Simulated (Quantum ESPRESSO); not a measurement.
# Electric field gradients in Na₂Te (changed cell)

```
CELL_PARAMETERS angstrom
      0.00000     3.65114     3.59665
      3.65114     0.00000     3.59665
      3.65114     3.65114     0.00000
ATOMIC_POSITIONS crystal
  Na 0.25000 0.25000 0.25000
  Na 0.75000 0.75000 0.75000
  Te 0.00000 0.00000 0.00000
```
The cell was made here from a computed Materials Project entry: strained by -1 % along the cube axis and by +0.5 % across it, atoms relaxed (PBE without dispersion, pw.x of a modified build of Quantum ESPRESSO, symmetry kept). The parent is Na2Te in Fm-3m; whether this form has been observed was not checked. Stability against distortions was not tested.

Principal values are ordered |Vxx| ≤ |Vyy| ≤ |Vzz|, η = (Vxx − Vyy)/Vzz, and C_Q = eQVzz/h is given by its size. Cores are frozen. Te had no test against all-electron runs. Spin–orbit coupling is left out, a limit on Te.

Quadrupole moments taken as inputs (sizes, barn, from the tables of PySCF and pymatgen): ²³Na 0.104.

**Question.** What do the calculations give at each independent site (field gradients by PBE PAW (JTH datasets; density from pw.x of Quantum ESPRESSO, gradients reconstructed from it by a script), 30 Ha, k-mesh 5×5×5 through Γ)?

**Answer.** 
```csv
site,site symmetry,Vzz (a.u.),η_Q,∣C_Q∣ (MHz)
"Na (atoms 1, 2)",-4m2,under 0.02,–,under 0.49 (²³Na)
Te (atom 3),4/mmm,-0.063,0.00,–
```
